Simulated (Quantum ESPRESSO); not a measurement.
# MgH₂SO (changed cell): field gradients at the nuclei

```
MgH2OS
1.0
    3.61926     0.00000     0.00000
   -1.80963     3.13438     0.00000
    0.00000     0.00000     5.49929
Mg H S O
1 2 1 1
Direct
  0.00000   0.00000   0.04977
  0.66667   0.33333   0.54981
  0.33333   0.66667   0.39217
  0.66667   0.33333   0.79374
  0.33333   0.66667   0.21451
```
The cell was made here from a computed Materials Project entry: one of 2 O replaced by S, cell and atoms relaxed (PBE without dispersion, pw.x of a modified build of Quantum ESPRESSO, symmetry kept). The parent is Mg(HO)2 in P-3m1; whether this form has been observed was not checked. The swapped cell is a model, not a known phase. Stability against distortions was not tested.

Computed: field gradients by a PBE PAW density (pw.x of Quantum ESPRESSO, JTH datasets) with the all-electron reconstruction of Petrilli and co-workers, 30 Ha, k-mesh 8×8×5 through Γ.

| site | site symmetry | Vzz (a.u.) | η_Q | ∣C_Q∣ (MHz) |
|---|---|---|---|---|
| Mg (atom 1) | 3m | 0.063 | 0.00 | 2.95 (²⁵Mg) |
| H1 (atom 2) | 3m | 0.229 | 0.00 | 0.15 (²H) |
| H2 (atom 3) | 3m | 0.421 | 0.00 | 0.28 (²H) |
| S (atom 4) | 3m | 2.036 | 0.00 | 32.4 (³³S) |
| O (atom 5) | 3m | 1.118 | 0.00 | 6.72 (¹⁷O) |

Quadrupole moments taken as inputs (sizes, barn, from the tables of PySCF and pymatgen): ²⁵Mg 0.199, ²H 0.00286, ³³S 0.0678, ¹⁷O 0.0256.

Convention: |Vzz| is the largest principal value, η_Q = (Vxx − Vyy)/Vzz, |C_Q| = |eQVzz/h|. Cores are frozen. Against all-electron runs on small test molecules, this scheme's |Vzz| missed by −3 to +1 % on H, −3 % on S, −2 to +6 % on O. Mg had no test against all-electron runs. The structure is static (0 K, no zero-point motion).
